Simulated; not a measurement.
**Relaxing PaAg in the CrB-type structure**

Level of theory: DFT, PBE+U (U_eff = 3 eV on Pa 5f), scalar-relativistic, collinear spin; plane waves to 420 eV with PAW datasets, Γ-centred 8×8×6 mesh, 0.05 eV Gaussian smearing; PAW files: the program's generated set soft_2.

The start was a prototype's sites filled with these elements, not a measured cell.

The first cell:

```xyz
4
Lattice="1.7379 -6.0700 0.0000 1.7379 6.0700 0.0000 0.0000 0.0000 4.6782" Properties=species:S:1:pos:R:3 pbc="T T T"
Pa    1.7379   -4.0467    1.1696
Pa    1.7379    4.0467    3.5087
Ag    1.7379   -0.7761    1.1696
Ag    1.7379    0.7761    3.5087
```

Moments typed, the run going on from the state of an earlier one (μB, in the order of the atoms): 1.07, 1.07, 0.0, 0.0.

The runs in order:

```tsv
run	level	k-mesh	kind	V (Å³/atom)	P (GPa)	E − E(final) (meV/atom)	gap on the mesh (eV)	largest moment (μB)
1	PBE+U	6×6×6	shape and atoms relaxed, volume fixed	24.68	2.6	–	metal	1.00
2	PBE+U	6×6×6	shape and atoms relaxed, volume fixed	25.54	-0.1	–	metal	1.03
3	PBE+U	8×8×6	shape and atoms relaxed, volume fixed	25.54	0.3	0.1	metal	1.03
4	PBE+U	8×8×6	shape and atoms relaxed, volume fixed	25.59	0.2	0.0	metal	1.03
5	PBE+U	8×8×6	shape and atoms relaxed, volume fixed	25.65	0.0	0.0	metal	1.03
```

The cell is relaxed to zero pressure at this level.

The final structure (symmetry read at 0.01 Å). Symmetry: Cmcm, No. 63, orthorhombic system. The conventional cell has a = 3.615 Å, b = 12.228 Å, c = 4.642 Å, α = 90.00°, β = 90.00°, γ = 90.00°. Around Pa (site symmetry m2m) lie 7 Ag at 3.17 to 3.34 Å and 6 Pa at 3.61 to 3.63 Å. Around Ag (site symmetry m2m) lie 2 Ag at 2.83 Å and 4 Pa at 3.17 Å. (Neighbours are counted to 15 % beyond the shortest distance.)

```tsv
atom	site	symmetry	x	y	z
Pa	4c	m2m	0.5000	0.6633	0.2500
Ag	4c	m2m	0.5000	0.9340	0.2500
```

- Of 2 converged starts of the open shells, 1 reached the lowest state found; the highest ended 3 meV/atom above it.
- Among 3 magnetic starts the lowest energy, to 0.5 meV/atom, came from: ferromagnetic. The next state (antiferromagnetic in the cell, signs +-) lies 1.9 meV/atom higher.
- At the final geometry the gap, band path included, is zero (metallic) and the site spin moments are Pa 1.03 μB.
- The runs in the table took roughly 16 core-minutes.

Open d and f shells can converge to several self-consistent states; this is the one that the run reached. Scalar-relativistic only: spin–orbit splittings of the heavy atoms' levels are missing. Site moments are of spin, integrated over atomic spheres. Outside insulating oxides and halides a U of this size tends to overlocalise the f electrons and swell the cell by several per cent or more; the magnetism that it makes in a metal isn't a prediction either.
